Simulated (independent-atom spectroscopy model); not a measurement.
## X-ray reflectivity of ZrO₂ / ZnSe / Si

Simulated: specular X-ray reflectivity by Parratt recursion with Névot-Croce roughness and Henke factors; no beam divergence or background; θ is the grazing angle of incidence, not 2θ. Photon energy 6930.3 eV; layers from the top.

```
layer  density (g/cm³)  thickness (nm)  roughness of its top (nm)
 ZrO₂             4.93            12.1                       0.74
 ZnSe             4.55            12.8                        0.7
   Si             2.33       substrate                       0.55
```

| θ (°) | log₁₀ R |
| --- | --- |
| 0.1 | -0.01 |
| 0.15 | -0.02 |
| 0.2 | -0.03 |
| 0.25 | -0.05 |
| 0.3 | -0.08 |
| 0.35 | -0.25 |
| 0.4 | -0.96 |
| 0.45 | -1.01 |
| 0.5 | -1.53 |
| 0.55 | -2.28 |
| 0.6 | -1.88 |
| 0.65 | -2.08 |
| 0.7 | -2.61 |
| 0.75 | -2.45 |
| 0.8 | -2.41 |
| 0.85 | -2.84 |
| 0.9 | -3.58 |
| 0.95 | -3.07 |
| 1 | -3.03 |
| 1.05 | -3.47 |
| 1.1 | -3.72 |
| 1.15 | -3.37 |
| 1.2 | -3.43 |
| 1.25 | -3.99 |
| 1.3 | -4.55 |
| 1.35 | -3.95 |
| 1.4 | -3.97 |
| 1.45 | -4.50 |
| 1.5 | -4.67 |
| 1.55 | -4.23 |
| 1.6 | -4.28 |
| 1.65 | -4.87 |
| 1.7 | -5.60 |
| 1.75 | -4.81 |
| 1.8 | -4.81 |
| 1.85 | -5.41 |
| 1.9 | -5.71 |
| 1.95 | -5.09 |
| 2 | -5.09 |
| 2.05 | -5.64 |

The reflectivity stays below one half from 0.4° on. Away from its ends the grid shows 8 minima deeper than 0.02 in log₁₀ R, and log₁₀ R is -5.6 at 2.05°.
